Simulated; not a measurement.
Co3W and its competing phases

Level of theory: DFT PBE, scalar-relativistic, plane waves, PAW. All cells share a 420 eV cutoff and Γ-centred k meshes spaced at most about 0.3 Å⁻¹ (about 0.25 or finer for metals, 2π included). Spin is collinear.

Formation energies are uncorrected and refer to the elements' standard structures at the same level.

Temperature and zero-point effects are left out. Spin–orbit coupling, which can matter for W, is left out. The magnetic state reached may not be the lowest.

The competitors are the elements and 2 reference phases of this chemical system (from databases or known types: Co3W, CoW), relaxed at the same level; some compounds that the Crystallography Open Database lists (Co7W6) aren't among them, so the margin is a lower bound.

The candidate was reached from: Co and W ordered on fcc sites.

Space group Cmmm (No. 65). a = 5.143 Å, b = 7.114 Å, c = 2.629 Å, α = 90.00°, β = 90.00°, γ = 90.00°
```tsv
atom	site	symmetry	x	y	z
Co	2a	mmm	0.0000	0.0000	0.0000
Co	4f	..2/m	0.2500	0.2500	0.5000
W	2b	mmm	0.5000	0.0000	0.0000
```

Task: Is it stable, and against what?

Result: Not the lowest form: another structure of the same formula lies lower. Its formation energy is 0.122 eV/atom. The lowest competing phase at this composition is this:

| phase | space group | source | share of atoms | ΔE_f (eV/atom) |
| --- | --- | --- | --- | --- |
| Co3W | P6_3/mmc (No. 194) | COD | 1.0000 | -0.090 |

The candidate lies 0.21 eV/atom above this phase. Its margin to the true hull is at least that. The candidate matches no cell in the subsets of the Crystallography Open Database and the Materials Project at hand. The margin is far too high for a likely synthesis. It carries parallel moments up to 0.9 μB.
